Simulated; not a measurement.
HfS$_{2}$:
```
CELL_PARAMETERS angstrom
      3.63732     0.00000     0.00000
     -1.81866     3.15001     0.00000
      0.00000     0.00000     5.96348
ATOMIC_POSITIONS crystal
  Hf 0.00000 0.00000 0.00000
  S  0.33333 0.66667 0.24053
  S  0.66667 0.33333 0.75947
```

DFT-r²SCAN+D4 with PAW potentials gives a gap of 1.43 eV without spin–orbit coupling, maximum on the K–Γ line, 82 % of the way from K, minimum at L.

Task: What happens when spin–orbit coupling is switched on?

Result: The gap decreases by 0.01 eV, to 1.42 eV; maximum off the standard path, at k = (-0.104, 0.016, 0.005) in fractions of the reciprocal vectors, minimum at L.

Task: Give the electron effective mass with spin–orbit coupling.

Result: 0.27, 1.2, 3.0 mₑ (principal values).

Space group P-3m1 (CdI2 type). The cell was relaxed with r²SCAN+D4 under the symmetry of its start. No spin polarisation was allowed.

Potentials: the later of the program's two PAW sets.
